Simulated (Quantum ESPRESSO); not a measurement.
```
CELL_PARAMETERS angstrom
      4.61477     0.00000     0.00000
      0.00000     7.17887     0.00000
      0.00000     0.00000     2.76530
ATOMIC_POSITIONS crystal
  Mg 0.50000 0.50000 0.50000
  Mg 0.00000 0.00000 0.00000
  B  0.88345 0.72963 0.50000
  B  0.11655 0.27037 0.50000
  B  0.38345 0.77037 0.00000
  B  0.61655 0.22963 0.00000
  C  0.78548 0.22034 0.50000
  C  0.21452 0.77966 0.50000
  C  0.28548 0.27966 0.00000
  C  0.71452 0.72034 0.00000
```
The geometry is a computed Materials Project entry, not a measured one. It is Mg(BC)2 in Pnnm; whether this form has been observed was not checked. Stability against distortions was not tested. Forces on the atoms reach 0.12 eV/Å at this level.

A lattice sum over point charges, one formal value an element (Mg +2, B +3, C -4), with no Sternheimer factor, costs far less than a self-consistent run. Taken along the main axis of each site's self-consistent tensor, it gives:

```csv
site,"V along that axis, point charges (a.u.)"
"Mg (atoms 1, 2)",0.021
"B (atoms 3, 4, 5, 6)",0.389
"C (atoms 7, 8, 9, 10)",-0.183
```

Q: How do the values of the PAW reconstruction of the field gradient on a scalar-relativistic PBE ground state (a modified build of Quantum ESPRESSO, JTH datasets) compare?

A: 
```csv
site,"Vzz, PAW (a.u.)",PAW over point charges
Mg,0.137,6.5
B,0.369,0.9
C,0.287,-1.6
```
Along that axis the sign differs on C.  Cores are frozen. Against all-electron runs on small test molecules, this scheme's |Vzz| missed by +19 % on B, +9 % on C. Mg had no test against all-electron runs.
